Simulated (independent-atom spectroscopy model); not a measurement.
## X-ray reflectivity of Be / CeO₂ / Ni / MgO

Calculated: specular X-ray reflectivity by Parratt recursion with Névot-Croce roughness and Henke factors; no beam divergence or background; θ is the grazing angle of incidence, not 2θ. Photon energy 8047.8 eV; layers from the top.

| layer | density (g/cm³) | thickness (nm) | roughness of its top (nm) |
| --- | --- | --- | --- |
| Be | 1.57 | 2.29 | 0.76 |
| CeO₂ | 7.2 | 44.7 | 0.22 |
| Ni | 8.65 | 46.6 | 0.66 |
| MgO | 3.58 | substrate | 0.37 |

```
θ (°)  log₁₀ R
 0.06    -0.01
 0.07    -0.02
 0.08    -0.02
 0.09    -0.02
  0.1    -0.03
 0.11    -0.03
 0.12    -0.03
 0.13    -0.04
 0.14    -0.04
 0.15    -0.04
 0.16    -0.05
 0.17    -0.05
 0.18    -0.05
 0.19    -0.06
  0.2    -0.06
 0.21    -0.07
 0.22    -0.08
 0.23    -0.08
 0.24    -0.09
 0.25    -0.10
 0.26    -0.11
 0.27    -0.12
 0.28    -0.13
 0.29    -0.15
  0.3    -0.16
 0.31    -0.19
 0.32    -0.21
 0.33    -0.25
 0.34    -0.30
 0.35    -0.37
 0.36    -0.47
 0.37    -0.57
 0.38    -0.71
 0.39    -0.81
  0.4    -0.85
 0.41    -0.95
 0.42    -1.14
 0.43    -1.17
 0.44    -1.23
 0.45    -1.28
 0.46    -1.25
 0.47    -1.48
 0.48    -1.57
 0.49    -1.53
  0.5    -1.73
 0.51    -1.67
 0.52    -1.54
 0.53    -1.72
 0.54    -1.97
 0.55    -1.84
 0.56    -1.91
 0.57    -2.21
 0.58    -2.03
 0.59    -1.84
  0.6    -1.98
 0.61    -2.30
 0.62    -2.20
 0.63    -2.12
 0.64    -2.39
 0.65    -2.65
```

The reflectivity stays below one half from 0.34° on. Away from its ends the grid shows 6 minima deeper than 0.02 in log₁₀ R, and log₁₀ R is -2.7 at 0.65°.
